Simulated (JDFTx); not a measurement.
| Item | Value |
|---|---|
| surface | Hg(1 0 -1 1) |
| bulk | Hg, P6/mmm, lattice of mp-10861 (not re-optimised) |
| slab | 11 atoms in 11 planes, 1x1, 9.7 Å between the outermost planes |
| in-plane cell | 5.467 × 6.327 Å, 31.19 Å² |
| cell height | 25.7 Å |
| sampling | 4×4×1 k mesh, Fermi smearing 0.01 Ha, no spin polarisation |

Mercury is a liquid at ambient conditions; this is a crystal of it.

All numbers are PBE, GBRV ultrasoft potentials, plane waves to 20/100 Ha results from a modified build of JDFTx, not measurements. Vacuum. The outer atoms relax from bulk positions, keeping the cell's symmetry; the lattice is not PBE's own optimum in this code, and that strain can shift the moves by a few hundredths of an ångström. Input:

```
lattice \
  10.3305657488 5.1652828650 0.0000000000 \
  0.0000000000 10.7829092267 0.0000000000 \
  0.0000000000 0.0000000000 48.5659614029
coords-type Lattice
ion Hg 0.3732104110 0.3369125110 -0.1885239520 1
ion Hg 0.1437454800 0.7958423740 -0.1199697870 0
ion Hg 0.8363792470 0.4105748390 -0.1028312460 0
ion Hg 0.5290130140 0.0253073050 -0.0856927050 0
ion Hg 0.2995480830 0.4842371680 -0.0171385410 0
ion Hg 0.9921818500 0.0989696340 0.0000000000 0
ion Hg 0.6848156170 0.7137020990 0.0171385410 0
ion Hg 0.4553506860 0.1726319620 0.0856927050 0
ion Hg 0.1479844530 0.7873644280 0.1028312460 0
ion Hg 0.8406182200 0.4020968940 0.1199697870 0
ion Hg 0.6111532880 0.8610267570 0.1885239520 1
ion-species pseudo/hg_pbe_v1.upf
elec-cutoff 20 100
elec-ex-corr gga-PBE
coulomb-interaction Slab 001
coulomb-truncation-embed 0 0 0
kpoint-folding 4 4 1
elec-smearing Fermi 0.01
lcao-params 10
elec-n-bands 85
electronic-scf nIterations 100 energyDiffThreshold 1e-07
ionic-minimize nIterations 10 energyDiffThreshold 1e-5 knormThreshold 4e-4
dump-name vac.$VAR
dump End State Ecomponents EigStats BandEigs Forces ElecDensity IonicPositions Fillings Kpoints Dtot
```

Problem. How far do the free atoms of the upper face move along the normal, and how much energy is released?

Solution. Hg (atom 11) 0.10 Å (positive: outward). The free energy falls by 0.009 eV per cell, 2 mJ/m².
